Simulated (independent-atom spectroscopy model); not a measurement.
YAl₃: X-ray fluorescence

Material: YAl₃, density 3.61 g/cm³ (from a DFT-relaxed cell). Simulated primary fluorescence of a thick homogeneous sample (Sherman equation, xraylib cascade cross sections); no secondary enhancement or detector response. Only a fixed set of main lines is modelled (Kα, Kβ; from Sc Lℓ, Lη, Lα, Lβ1-4,6,15, Lγ1-3; from Gd Mα and Mβ, which are rough), and Siegbahn partners within 80 eV are merged at their weighted mean. Lines under 1 keV or 0.3 % are left out.

Conditions: 22.163 keV photons, incidence 60°, take-off 40° from the surface.

| energy (keV) | assignment | relative intensity | depth (μm) |
| --- | --- | --- | --- |
| 14.933 | Y Kα1,2 | 100.0 | 48 |
| 16.734 | Y Kβ1,3 | 18.2 | 54 |
| 17.013 | Y Kβ2 | 2.5 | 55 |

The depth is the 1/e sampling depth of each line in this geometry.

No peak is listed for Al: its lines are not excited, lie outside the range or fall under the cut.
